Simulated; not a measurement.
Input:

Input:
```yaml
crystal:
  lattice:
    - [1.60292, -4.87399, 0.0]
    - [1.60292, 4.87399, 0.0]
    - [0.0, 0.0, 4.02299]
  atoms:
    - { symbol: W, position: [0.639, 0.361, 0.25] }
    - { symbol: Mo, position: [0.918, 0.082, 0.25] }
    - { symbol: W, position: [0.361, 0.639, 0.75] }
    - { symbol: Mo, position: [0.082, 0.918, 0.75] }
kpoints:
  mp_grid: { grid: [11, 11, 8] }
hamiltonian:
  xc: r2scan
  pseudopotentials: { kind: paw }
scf:
  occupations: { method: gaussian, width: 0.1 }
relax:
  f_tol: 0.02
  max_steps: 150
  cell: {}
output: { eigenvalues: true }
```

Output (shortened):

```
Pseudopotential: W, paw, valence charge 14
Pseudopotential: Mo, paw, valence charge 14
Functional definition: r2SCAN
Crystal: 4 atoms, lattice volume = 62.860 Å³
Basis set: ecut = 500 eV, 1607 PW (Γ), exchange–correlation on 160×160×120 points (64 copies of the dense FFT grid, shifted against one another)
Bands: 34, of which v1, the nominal top of the filled ones, is band 28 counted from 1 (27 counted from 0)
Symmetry: 8 space group operations
Space group: Cmcm (ITA 63), of the structure as read, at distance tolerance 4.0e-5 Å
k-points: 180 of 968
SCF 1 converged in 7 iterations: F = -30726.045445 eV  dr2 = 3.35e-8
relax step   1: F+E_penalty+E_count = -30726.04544521 eV  Δ(F+E_penalty+E_count) = +0.000e0 eV  max|allowed force component| = 2.964e0 eV/Å  Δτ_max = 0.0000 Å  P = +19.278 GPa  Ω = 62.860 Å³  (7 SCF iters, dr2 threshold 1.00e-7 eV, accepted)
Crystal: 4 atoms, lattice volume = 67.359 Å³
Basis set: ecut = 500 eV, 1709 PW (Γ), exchange–correlation on 160×160×120 points (64 copies of the dense FFT grid, shifted against one another)
SCF 2 converged in 9 iterations: F = -30726.825900 eV  dr2 = 1.05e-7
relax step   2: F+E_penalty+E_count = -30726.82590020 eV  Δ(F+E_penalty+E_count) = -7.805e-1 eV  max|allowed force component| = 1.424e-1 eV/Å  Δτ_max = 0.1056 Å  P = -5.147 GPa  Ω = 67.359 Å³  energy of the carried Pulay correction = -2.236e-3 eV  (9 SCF …
Crystal: 4 atoms, lattice volume = 65.205 Å³
Basis set: ecut = 500 eV, 1697 PW (Γ), exchange–correlation on 160×160×120 points (64 copies of the dense FFT grid, shifted against one another)
SCF 3 converged in 7 iterations: F = -30726.983566 eV  dr2 = 5.88e-8
relax step   3: F+E_penalty+E_count = -30726.98356568 eV  Δ(F+E_penalty+E_count) = -1.577e-1 eV  max|allowed force component| = 2.498e-1 eV/Å  Δτ_max = 0.0190 Å  P = +1.215 GPa  Ω = 65.205 Å³  energy of the carried Pulay correction = -1.185e-3 eV  (7 SCF …
Crystal: 4 atoms, lattice volume = 64.837 Å³
Basis set: ecut = 500 eV, 1673 PW (Γ), exchange–correlation on 160×160×120 points (64 copies of the dense FFT grid, shifted against one another)
the search or the solves at the SCF's close seem to have found levels that the self-consistency loop had missed (the run counts 1) …
SCF 4 converged in 7 iterations: F = -30727.017385 eV  dr2 = 2.70e-7
relax step   4: F+E_penalty+E_count = -30727.01738505 eV  Δ(F+E_penalty+E_count) = -3.382e-2 eV  max|allowed force component| = 3.976e-1 eV/Å  Δτ_max = 0.0332 Å  P = +1.705 GPa  Ω = 64.837 Å³  energy of the carried Pulay correction = -1.002e-3 eV  (7 SCF …
Crystal: 4 atoms, lattice volume = 64.036 Å³
Basis set: ecut = 500 eV, 1627 PW (Γ), exchange–correlation on 160×160×120 points (64 copies of the dense FFT grid, shifted against one another)
the search or the solves at the SCF's close seem to have found levels that the self-consistency loop had missed (the run counts 1) …
SCF 5 converged in 8 iterations: F = -30727.297858 eV  dr2 = 2.79e-7
relax step   5: F+E_penalty+E_count = -30727.29785811 eV  Δ(F+E_penalty+E_count) = -2.805e-1 eV  max|allowed force component| = 8.586e-1 eV/Å  Δτ_max = 0.1567 Å  P = +2.515 GPa  Ω = 64.036 Å³  energy of the carried Pulay correction = -6.000e-4 eV  (8 SCF …
Crystal: 4 atoms, lattice volume = 63.022 Å³
Basis set: ecut = 500 eV, 1611 PW (Γ), exchange–correlation on 160×160×120 points (64 copies of the dense FFT grid, shifted against one another)
the search or the solves at the SCF's close seem to have found levels that the self-consistency loop had missed (the run counts 1) …
SCF 6 converged in 9 iterations: F = -30727.639957 eV  dr2 = 4.89e-8
relax step   6: F+E_penalty+E_count = -30727.63995726 eV  Δ(F+E_penalty+E_count) = -3.421e-1 eV  max|allowed force component| = 1.636e0 eV/Å  Δτ_max = 0.1689 Å  P = +8.356 GPa  Ω = 63.022 Å³  energy of the carried Pulay correction = -8.340e-5 eV  (9 SCF …
Crystal: 4 atoms, lattice volume = 63.140 Å³
Basis set: ecut = 500 eV, 1599 PW (Γ), exchange–correlation on 160×160×120 points (64 copies of the dense FFT grid, shifted against one another)
SCF 7 converged in 8 iterations: F = -30727.730276 eV  dr2 = 1.01e-7
relax step   7: F+E_penalty+E_count = -30727.73027560 eV  Δ(F+E_penalty+E_count) = -9.032e-2 eV  max|allowed force component| = 1.239e0 eV/Å  Δτ_max = 0.1398 Å  P = +7.120 GPa  Ω = 63.140 Å³  energy of the carried Pulay correction = -1.440e-4 eV  (8 SCF …
Crystal: 4 atoms, lattice volume = 65.690 Å³
Basis set: ecut = 500 eV, 1643 PW (Γ), exchange–correlation on 160×160×120 points (64 copies of the dense FFT grid, shifted against one another)
the search or the solves at the SCF's close seem to have found levels that the self-consistency loop had missed (the run counts 3) …
SCF 8 converged in 8 iterations: F = -30727.587084 eV  dr2 = 1.16e-8
relax step   8: F+E_penalty+E_count = -30727.58708404 eV  Δ(F+E_penalty+E_count) = +1.432e-1 eV  max|allowed force component| = 1.518e0 eV/Å  Δτ_max = 0.0939 Å  P = -5.660 GPa  Ω = 65.690 Å³  energy of the carried Pulay correction = -1.425e-3 eV  (8 SCF …
Crystal: 4 atoms, lattice volume = 63.996 Å³
Basis set: ecut = 500 eV, 1631 PW (Γ), exchange–correlation on 160×160×120 points (64 copies of the dense FFT grid, shifted against one another)
SCF 9 converged in 10 iterations: F = -30727.887288 eV  dr2 = 4.13e-12
relax step   9: F+E_penalty+E_count = -30727.88728753 eV  Δ(F+E_penalty+E_count) = -1.570e-1 eV  max|allowed force component| = 7.313e-1 eV/Å  Δτ_max = 0.0463 Å  P = +1.683 GPa  Ω = 63.996 Å³  energy of the carried Pulay correction = -5.797e-4 eV  (10 SCF iters, accepted)
Crystal: 4 atoms, lattice volume = 63.595 Å³
Basis set: ecut = 500 eV, 1623 PW (Γ), exchange–correlation on 160×160×120 points (64 copies of the dense FFT grid, shifted against one another)
SCF 10 converged in 8 iterations: F = -30727.933355 eV  dr2 = 1.24e-7
relax step  10: F+E_penalty+E_count = -30727.93335521 eV  Δ(F+E_penalty+E_count) = -4.607e-2 eV  max|allowed force component| = 1.619e-1 eV/Å  Δτ_max = 0.0885 Å  P = +2.954 GPa  Ω = 63.595 Å³  energy of the carried Pulay correction = -3.764e-4 eV  (8 SCF …
Crystal: 4 atoms, lattice volume = 65.687 Å³
Basis set: ecut = 500 eV, 1651 PW (Γ), exchange–correlation on 160×160×120 points (64 copies of the dense FFT grid, shifted against one another)
SCF 11 converged in 7 iterations: F = -30727.919572 eV  dr2 = 6.90e-8
relax step  11: F+E_penalty+E_count = -30727.91957221 eV  Δ(F+E_penalty+E_count) = +1.378e-2 eV  max|allowed force component| = 2.425e-2 eV/Å  Δτ_max = 0.0065 Å  P = -5.307 GPa  Ω = 65.687 Å³  energy of the carried Pulay correction = -1.424e-3 eV  (7 SCF …
Crystal: 4 atoms, lattice volume = 64.279 Å³
SCF 12 converged in 9 iterations: F = -30727.948580 eV  dr2 = 2.47e-11
relax step  12: F+E_penalty+E_count = -30727.94858029 eV  Δ(F+E_penalty+E_count) = -1.523e-2 eV  max|allowed force component| = 5.768e-2 eV/Å  Δτ_max = 0.0188 Å  P = +0.007 GPa  Ω = 64.279 Å³  energy of the carried Pulay correction = -7.222e-4 eV  (9 SCF iters, accepted)
Crystal: 4 atoms, lattice volume = 64.315 Å³
SCF 13 converged in 5 iterations: F = -30727.948877 eV  dr2 = 1.72e-7
relax step  13: F+E_penalty+E_count = -30727.94887719 eV  Δ(F+E_penalty+E_count) = -2.969e-4 eV  max|allowed force component| = 6.666e-3 eV/Å  Δτ_max = 0.0049 Å  P = -0.096 GPa  Ω = 64.315 Å³  energy of the carried Pulay correction = -7.405e-4 eV  (5 SCF …
Crystal: 4 atoms, lattice volume = 64.294 Å³
SCF 14 converged in 4 iterations: F = -30727.948907 eV  dr2 = 2.67e-8
relax step  14: F+E_penalty+E_count = -30727.94890698 eV  Δ(F+E_penalty+E_count) = -2.979e-5 eV  max|allowed force component| = 1.863e-3 eV/Å  Δτ_max = 0.0002 Å  P =  0.000 GPa  Ω = 64.294 Å³  energy of the carried Pulay correction = -7.297e-4 eV  (4 SCF …
Crystal: 4 atoms, lattice volume = 64.294 Å³
Basis set: ecut = 500 eV, 1631 PW (Γ), exchange–correlation on 160×160×144 points (64 copies of the dense FFT grid, shifted against one another)
SCF 15 converged in 7 iterations: F = -30727.953310 eV  dr2 = 2.73e-12
relax step  15: F+E_penalty+E_count = -30727.95331017 eV  Δ(F+E_penalty+E_count) = -4.403e-3 eV  max|allowed force component| = 2.120e-3 eV/Å  Δτ_max = 0.0000 Å  P = +0.033 GPa  Ω = 64.294 Å³  stress off target by 9.13e-2 GPa  SCF on the basis re-selected at …
Crystal: 4 atoms, lattice volume = 64.303 Å³
SCF 16 converged in 4 iterations: F = -30727.953310 eV  dr2 = 1.34e-8
relax step  16: F+E_penalty+E_count = -30727.95331026 eV  Δ(F+E_penalty+E_count) = -8.614e-8 eV  max|allowed force component| = 2.912e-4 eV/Å  Δτ_max = 0.0002 Å  P = +0.001 GPa  Ω = 64.303 Å³  energy of the carried Pulay correction = -5.358e-6 eV  (4 SCF …
Crystal: 4 atoms, lattice volume = 64.303 Å³
SCF 17 converged in 4 iterations: F = -30727.953319 eV  dr2 = 1.82e-11
relax step  17: F+E_penalty+E_count = -30727.95331938 eV  Δ(F+E_penalty+E_count) = -9.122e-6 eV  max|allowed force component| = 2.530e-4 eV/Å  Δτ_max = 0.0000 Å  P = +0.001 GPa  Ω = 64.303 Å³  stress off target by 3.11e-3 GPa  SCF on the basis re-selected at …
SCF converged after 4 iterations
Stability not checked: this state was not tested for a lower state beside it, because too few of the mixer's solves of this state at the end of the SCF gave a …
Free energy (F): -30727.953319 eV
Harris-Foulkes:  -30727.953319 eV  (|F-HF|=3.64e-12)
Internal energy: -30727.937999 eV  (E = F + TS)
E sigma→0 (E₀):  -30727.945659 eV
Entropy (-TS):   -0.015320 eV (-3.830 meV/atom)
Fermi energy:    21.137912 eV
--- Per-component energies (eV) ---
  E_band       = -350.965683
  E_kinetic    = 1781.725918
  E_local      = -2858.552971  (includes V_loc(G=0)·N_el)
  E_nonlocal   = 289.467161
  E_hartree    = 981.531886
  E_xc         = -854.167281
  E_vxc        = -1031.415817  (∫ρ·V_xc dr)
  E_paw        = -23621.388954  (= ΣΔE_a)
  E_vpaw       = -556.247697  (= ΣTr[D̂ρ^β])
  E_aug_tail   = -0.000095  (compensation charges beyond the density's cutoff)
  E_vtau       = 60.994040  (kinetic-family band-sum trace: ∫τ·v_τ [+ j·A + Jᵃ·Aᵃ] dr)
  E_ewald      = -6444.935359
  E_core_change = -1.618305  (= ΣΔE_core)
  E_smearing   = -0.015320  (= −TS)
  E_closure    = 0.000000  (closes the sum)
  Σ components = -30727.953319   (vs F -30727.953319, Δ=0.00e0)
--- Forces (eV/Å), atoms counted from 1 ---
  atom   1  W      0.00000000    -0.00025297     0.00000000
  atom   2  Mo     0.00000000     0.00006973     0.00000000
  atom   3  W      0.00000000     0.00025297     0.00000000
  atom   4  Mo     0.00000000    -0.00006973     0.00000000
  max |Σ_I F_I| component: 0.0 eV/Å
--- Stress (GPa, compression-positive) ---
        0.000833       0.000000       0.000000
        0.000000       0.003109       0.000000
        0.000000       0.000000       0.000161
  P = ⅓ Tr σ = 0.0014 GPa (0.014 kbar)
--- Band table (eV; the first three rows and the last of 180) ---
  k-point 0: bands = ["-54.6713", "-54.6415", "-41.8070", "-41.7013", "-18.5105", "-18.4025", "-18.3171", "-18.1465", "-17.5375", "-17.4752", "-15.3539", "-15.1240", "-14.9237", "-14.7553", "-14.3480", "-14.2743", "12.3453", "15.0868", "16.5274", "16.8393", …
  k-point 1: bands = ["-54.6701", "-54.6426", "-41.8030", "-41.7054", "-18.5067", "-18.4158", "-18.3092", "-18.1421", "-17.5350", "-17.4774", "-15.3493", "-15.1286", "-14.9143", "-14.7681", "-14.3455", "-14.2773", "12.5080", "15.0509", "16.4320", "16.4803", …
  k-point 2: bands = ["-54.6669", "-54.6458", "-41.7918", "-41.7170", "-18.5008", "-18.4452", "-18.2820", "-18.1392", "-17.5279", "-17.4838", "-15.3323", "-15.1481", "-14.8916", "-14.7968", "-14.3380", "-14.2858", "12.9662", "14.9005", "16.0865", "16.2145", …
  k-point 179: bands = ["-54.6563", "-54.6563", "-41.7553", "-41.7553", "-18.4380", "-18.4380", "-18.1720", "-18.1720", "-17.5062", "-17.5062", "-15.3310", "-15.3310", "-14.8571", "-14.8571", "-14.3114", "-14.3114", "14.8731", "14.8731", "16.3001", "16.3001", …
--- Relaxed structure (15 steps of the walk, 13 accepted, 2 SCFs on fresh bases) ---
  F+E_penalty+E_count = -30727.95331938 eV   max|allowed force component| = 2.530e-4 eV/Å   (the final SCF, on the basis selected at the relaxed cell)
  cell:  # Å, volume = 64.3030 Å³
    - [1.2944477856077532, -5.285023170805579, 0.0]
    - [1.2944477856077532, 5.285023170805579, 0.0]
    - [0.0, 0.0, 4.6996990492522475]
  atoms:
    - { symbol: W, position: [0.6789454798748074, 0.32105452012519264, 0.25] }
    - { symbol: Mo, position: [0.9306855083390807, 0.06931449166091952, 0.25] }
    - { symbol: W, position: [0.32105452012519264, 0.6789454798748074, 0.7500000000000001] }
    - { symbol: Mo, position: [0.06931449166091952, 0.9306855083390807, 0.7500000000000001] }
```

Cost: very roughly 5 core-minutes on shared cores.

The start of the workflow was typed in or built on a structure type; neither database checked (COD, Materials Project) lists it. Whether it is the stable phase at ambient conditions was not checked. Symmetry was held in the r²SCAN relaxation; whether a distortion lowers the energy is not shown. The run is not spin-polarised. Its formation energy is positive at this level, so the cell may be metastable or incomplete. Spin–orbit coupling is left out wherever it is not named.

Potentials: the later of the program's two PAW sets.

The program is a plane-wave DFT code.
